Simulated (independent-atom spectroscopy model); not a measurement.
## Angle-resolved photoemission from 2.5 nm Nb on GaN

Simulated: angle-resolved photoelectron peak ratio of a uniform film on a substrate, with effective attenuation lengths from TPP-2M inelastic mean free paths (nominal band gaps) corrected for elastic scattering by the single-scattering albedo, Dirac-Hartree-Slater cross sections, magic-angle geometry in the dipole approximation. Angles are from the surface normal. Film Nb (7.8 g/cm³) on GaN (6.15 g/cm³), photon energy 1486.7 eV, peaks Nb 3p3/2 (film) and Ga 2p3/2 (substrate).

Attenuation lengths: 1.65 nm for the film peak in the film, 0.696 nm for the substrate peak in the film and 0.707 nm in the substrate.

The ratio is R = R∞·[1 − exp(−d/(L_f cos θ))]/exp(−d/(L_s cos θ)), with L_f and L_s the first two lengths and R∞ = 0.6995 the ratio of the bulk signals, which holds the third.

```tsv
emission angle (°)	film/substrate ratio
0	19.8
10	21.1
20	25.6
30	36.6
40	65.7
45	99.5
50	170
```
